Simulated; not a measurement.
GdSe with crystal.symmetry changed

Level of theory: PBE, collinear spin, scalar-relativistic; plane waves to 420 eV (PAW set soft_2), k-mesh 10×10×10. These are the settings of the reference run.

Cell:

```
Gd Se
1.0
     0.00000    2.92757    2.92757
     2.92757    0.00000    2.92757
     2.92757    2.92757    0.00000
Gd Se
1 1
Direct
  0.50000 0.50000 0.50000
  0.00000 0.00000 0.00000
```

The reference run of this cell is solved again as a single point with these keys changed:

| key | reference run | changed run |
| --- | --- | --- |
| crystal.symmetry | not typed | {detect: false} |

Question: How does the changed run end?

Answer: 

| quantity | reference run | changed run |
| --- | --- | --- |
| energy, changed less reference (meV an atom) | 0 | 0.0 |
| pressure (GPa) | 0.0 | 0.0 |
| largest force (eV/Å) | 0.00 | 0.00 |
| gap on the mesh (eV) | 0.00 | 0.00 |
| moment of the cell (μB) | 6.74 | 6.74 |

It took 16 iterations.

Caveats: the reference run: Gd without a U keeps its half-filled shell, but its 4f levels lie too near the Fermi level; the reference run: open f or d shells may hold a state above the lowest; a single point, atoms not relaxed again.

Cost: of two timed runs behind this (inputs of 2 atoms), the shorter took 5.9 s of wall time and the longer 28 s, on 8 threads of Arm Neoverse V2. Of these: PBE cell relaxation, 5.9 s. The hosts were shared, so the times are rough. The program was a development build.
